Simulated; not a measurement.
Mn$_{3}$GeN:
```
CELL_PARAMETERS angstrom
      3.71585     0.00000     0.00000
      0.00000     3.71585     0.00000
      0.00000     0.00000     3.71585
ATOMIC_POSITIONS crystal
  Ge 0.00000 0.00000 0.00000
  N  0.50000 0.50000 0.50000
  Mn 0.50000 0.50000 0.00000
  Mn 0.50000 0.00000 0.50000
  Mn 0.00000 0.50000 0.50000
```
The run is spin-polarised; directions of the spins, atom by atom: 0 0 ↑ ↑ ↑.

Relaxed with PBEsol. Special points in fractions of this cell's reciprocal vectors: Γ (0.000, 0.000, 0.000); X (0.000, 0.500, 0.000); M (0.500, 0.500, 0.000); R (0.500, 0.500, 0.500).

### Question
List the band energies nearest the Fermi level at these points for PBEsol in a plane-wave PAW code.

### Answer
In eV from the Fermi level; about four levels below and three above (degenerate sets whole), none deeper than 8.9 eV; points with the same levels are listed once.

```tsv
k	below	above
Γ ↑	-1.14 -1.14 -1.14 -0.67 -0.67	0.32 0.32 0.32
X ↑	-1.11 -1.11 -0.79 -0.23	0.37 0.37 0.68
M ↑	-0.88 -0.63 -0.63 -0.60	1.00 1.00 1.10
R ↑	-1.91 -1.91 -1.91 -0.72 -0.72	0.55 0.55 0.55
Γ ↓	-0.08 -0.08 -0.04 -0.04 -0.04	0.27 0.27 0.27
X ↓	-0.54 -0.35 -0.35 -0.22	0.34 0.83 0.83
M ↓	-1.42 -1.42 -0.67 -0.34 -0.04	0.50 0.63 1.49
R ↓	-1.87 -1.87 -1.87 -1.37 -1.37 -1.37	0.52 0.52 1.17 1.17 1.17
```

Space group Pm-3m (anti-perovskite). The start of the workflow was typed in or built on a structure type; neither database checked (COD, Materials Project) lists it. Whether it is the stable phase at ambient conditions was not checked. The PBEsol relaxation kept the symmetry of its start; whether a distortion lowers the energy is not shown. Spin order of the final state: ferromagnetic, chosen from 4 collinear starts compared on coarse meshes (ties went to the first, and starts can fall back to one state), all in the cell relaxed as a ferromagnet; not a proven ground state. It is a low-moment state, with about 0.8 μB per Mn. Noncollinear triangular orders, for which manganese antiperovskite nitrides are known, were not tried. The volume moved by -16 % from the start of the relaxation. No Hubbard U is applied. Spin–orbit coupling is left out wherever it is not named.

Potentials: the later of the program's two PAW sets.
